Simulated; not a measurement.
# CsBi: reading a single point

```
CELL_PARAMETERS angstrom
0.00000 3.29810 3.29810
3.29810 0.00000 3.29810
3.29810 3.29810 0.00000
ATOMIC_POSITIONS crystal
Cs 0.00000 0.00000 0.00000
Bi 0.50000 0.50000 0.50000
```

The numbers come from plane-wave PAW DFT: r2SCAN, no spin polarisation, 500 eV, 9×9×9 Γ-centred k points, fermi-dirac occupations (width 0.1 eV). Nothing was relaxed.

Q: What do density and ELF say about some of the short contacts?

A: Cs–Bi at 3.30 Å: least valence density 0.18 e/Å³ and ELF 0.21 there. These are pseudo-fields; inside the PAW spheres they differ from the all-electron ones.

Q: Give the Bader charges.

A: Bader charges in e: Cs +0.48, Bi -0.48. In the mean Cs gives up most and Bi takes most.

Q: What does the stress say?

A: The pressure is 13.2 GPa (compression positive), so with the atoms held at these fractions the cell would first expand.

Q: Is it stable against the elements?

A: 0.99 eV an atom against the elements' usual phases (free molecules for gases, crystals otherwise, with no correction for O₂ or N₂), so at this geometry it isn't bound against them. Relaxing would lower it.

Q: Is there a gap?

A: It is a metal, with about 3.9 states/eV a cell as the mean within 0.25 eV of the Fermi level, mostly Bi p (84 %).

Origin: a known structure type with other elements, at an estimated volume, so it need not be a known compound. Caveats: many states at the Fermi level without spin polarisation, so a magnetic state may lie lower.

The run behind this (2 atoms in its input) took 16 s on one thread (processor not recorded). The program was a development build.
